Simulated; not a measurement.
AlTlF4 in space group P4/mmm (No. 123; Al on 1a, Tl on 1d, F on 2g, F on 2f) at seven volumes, DFT-LDA with PAW potentials, shape and atoms relaxed at each. One row is withheld.

| V (Å³/atom) | P (GPa) |
|---|---|
| 12.076 | ? |
| 12.475 | 5.44 |
| 12.873 | 2.45 |
| 13.271 | -0.01 |
| 13.669 | -2.02 |
| 14.067 | -3.68 |
| 14.465 | -5.05 |

Task: Fit the shown pressures and predict the withheld one.

Result: P = (3/2)B₀(x^(7/2) − x^(5/2))[1 + (3/4)(B′ − 4)(x − 1)] with x = (V₀/V)^(2/3). Least squares on the six rows gives V₀ = 13.270 Å³/atom, B₀ = 74.2 GPa, B′ = 5.51. At V = 12.076, x = 1.0649 and P = 9.07 GPa. The run itself gave 9.08 GPa.

The workflow started from a Materials Project entry (that database holds measured and hypothetical structures alike); the Crystallography Open Database files this formula in space group No. 123, but the cells were not matched. Its standing as an ambient phase is unchecked. The cell was relaxed with LDA under the symmetry of its start; its stability against distortions is not shown here. Spin–orbit coupling is left out wherever it is not named.

Potentials: the later of the program's two PAW sets.
